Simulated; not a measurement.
# PrBr₃ and its competing phases

Level of theory: DFT PBE, scalar-relativistic, plane waves, PAW, and for the lanthanide a 4f-in-core norm-conserving potential. No spin polarisation.

The zero of energy is the elements' standard structures at the same level; no fitted shifts are applied. The references include crystalline Br.

These are static total energies at zero pressure. The reference form of Br is held partly by dispersion forces, which this level lacks.

The competitors are the elements and 2 reference phases of this chemical system (from databases or known types: Pr2Br5, PrBr3), relaxed at the same level; other known phases may be missing.

The candidate was reached from: random cell.

```yaml
crystal:
  lattice:
    - [5.83573, 0.00000, 0.00000]
    - [0.00000, 5.83573, 0.00000]
    - [0.00000, 0.00000, 5.83573]
  atoms:
    - { symbol: Pr, position: [0.50000, 0.50000, 0.50000] }
    - { symbol: Br, position: [0.00000, 0.50000, 0.50000] }
    - { symbol: Br, position: [0.50000, 0.00000, 0.50000] }
    - { symbol: Br, position: [0.50000, 0.50000, 0.00000] }
```

Problem. Where does it stand against these competitors?

Solution. Not the lowest form: another structure of the same formula lies lower. Its formation energy is -1.812 eV/atom. The lowest competing phase at this composition is this:

| phase | space group | source | share of atoms | ΔE_f (eV/atom) |
| --- | --- | --- | --- | --- |
| PrBr3 | P6_3/m (No. 176) | COD | 1.0000 | -1.901 |

The candidate lies 89 meV/atom above this phase (88 meV/atom from unrounded values). The candidate matches no cell in the subsets of the Crystallography Open Database and the Materials Project at hand. It is metastable at best. Checks: no imaginary mode at Γ (other wave vectors untested). It has the ReO3 type.

The lanthanide is trivalent by construction, without f bands, f moments or other valences. The reference runs of the other elements, and any phases without the lanthanide, used 420 eV, which shifts energies against them by under 10 meV/atom. The lanthanide's reference is the lowest of its hcp, dhcp and fcc cells.
